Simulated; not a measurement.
A starting guess for TaGe2:

```
CELL_PARAMETERS angstrom
     -1.67596     1.67596     4.10198
      1.67596    -1.67596     4.10198
      1.67596     1.67596    -4.10198
ATOMIC_POSITIONS crystal
  Ta 0.00000 0.00000 0.00000
  Ge 0.33530 0.33530 0.00000
  Ge 0.66470 0.66470 0.00000
```

Problem. What pressure and largest force component does DFT-PBE with PAW potentials find here?

Solution. 12.4 GPa and 0.02 eV/Å.

Problem. Cell and atoms are relaxed under the start's symmetry. What changes?

Solution. The volume grows by 7.1 % and the energy changes by -46 meV/atom; space group I4/mmm. Structure at the end of this first relaxation, on a coarse k-mesh:
```
CELL_PARAMETERS angstrom
     -1.69913     1.69913     4.27371
      1.69913    -1.69913     4.27371
      1.69913     1.69913    -4.27371
ATOMIC_POSITIONS crystal
  Ta 0.00000 0.00000 0.00000
  Ge 0.33655 0.33655 0.00000
  Ge 0.66345 0.66345 0.00000
```

The cell is a constructed one: a structure type filled with these elements; neither database checked (COD, Materials Project) lists it. COD files the formula under space group No. 180, so this cell is another polymorph or a model. Whether it is the stable phase at ambient conditions was not checked. The PBE relaxation kept the symmetry of its start; whether a distortion lowers the energy is not shown. The run is not spin-polarised. Spin–orbit coupling is left out wherever it is not named.

Potentials: the later of the program's two PAW sets.
